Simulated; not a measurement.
## Ta₂H: stable or not

It was reached by relaxing an invented guess, and it needn't be the stable form of this composition.

All numbers below come from an electronic-structure code, DFT PBE, scalar-relativistic, plane waves, PAW. Cutoff 420 eV, Γ-centred 16×16×10 mesh (3-atom cell), Gaussian smearing of 0.10 eV, no spin polarisation.

```
Ta H
1.0
     1.71187   -2.38523    0.00000
     1.71187    2.38523    0.00000
     0.00000    0.00000    4.79878
Ta H
2 1
Direct
  0.50000 0.00000 0.26435
  0.00000 0.50000 0.73565
  0.00000 0.00000 0.00000
```

Formation energies are uncorrected and refer to the elements' standard structures at the same level (H₂ as a molecule).

**Question.** These tests were run: energy against the elements; phonons at Γ. What do they show?

**Answer.**

```tsv
test	result
energy against the elements	−0.16 eV/atom
phonons at Γ	lowest optical mode 113 cm⁻¹
```

It fails none of these tests. Other phases of the system weren't compared here, so this isn't yet thermodynamic stability. Phonons away from Γ weren't computed.

Spin–orbit coupling, which can matter for Ta, is left out. The cell is a metal run without spin; a magnetic state may lie lower. With hydrogen, zero-point motion can shift formation energies by some tens of meV/atom. The run for the phonons used a 16×16×10 k mesh and Fermi–Dirac smearing of 0.15 eV.

Wall-clock times, where recorded: PBE single point (3 atoms), 1.2 s; PBE cell relaxation (3 atoms), 72 s; PBE phonon run, 2.8 min. They ran on one thread of Intel Xeon 6975P-C (Granite Rapids). Launch command: `dft run input.yaml --threads 1 --pin off --max-ram 2560MiB --backend cpu --events-out ev --progress --plain --runs-dir out`. This isn't a like-for-like benchmark. The hosts were shared with other jobs. The program was a development build.
